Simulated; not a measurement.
## How the vibrations of HfOs change with volume

Level of theory: DFT PBEsol, scalar-relativistic, plane waves, PAW. Plane waves to 420 eV; Γ-centred k mesh 14×14×14; Fermi-Dirac smearing of 0.15 eV. No spin polarisation. Phonons by linear response, acoustic sum rule imposed.

Relaxed structure:
```
Hf Os
1.0
     3.22398    0.00000    0.00000
     0.00000    3.22398    0.00000
     0.00000    0.00000    3.22398
Hf Os
1 1
Direct
  0.00000 0.00000 0.00000
  0.50000 0.50000 0.50000
```

In a metal, frequencies depend on the k mesh and the smearing, soft modes most. Spin–orbit coupling is left out, which can shift energies with elements as heavy as these.


Q: Give the optical frequencies at Γ (cm⁻¹) at the three volumes and the mode Grüneisen parameters.

A:
| 0.98 V | V | 1.02 V | γ | degeneracy |
| --- | --- | --- | --- | --- |
| 164 | 157 | 150 | 2.37 | 3 |

Q: What pressures hold the two strained cells, and what bulk modulus follows?

A: 5.04 GPa at 0.98 V and -4.54 GPa at 1.02 V, so B = −dP/d ln V ≈ 240 GPa.

Cost: 6 of the runs behind this needed 4.7 to 78 s of wall time each (median 41 s), on one thread of Arm Neoverse V1 or Arm Neoverse V2. The hosts were shared with other jobs. The program was a development build.
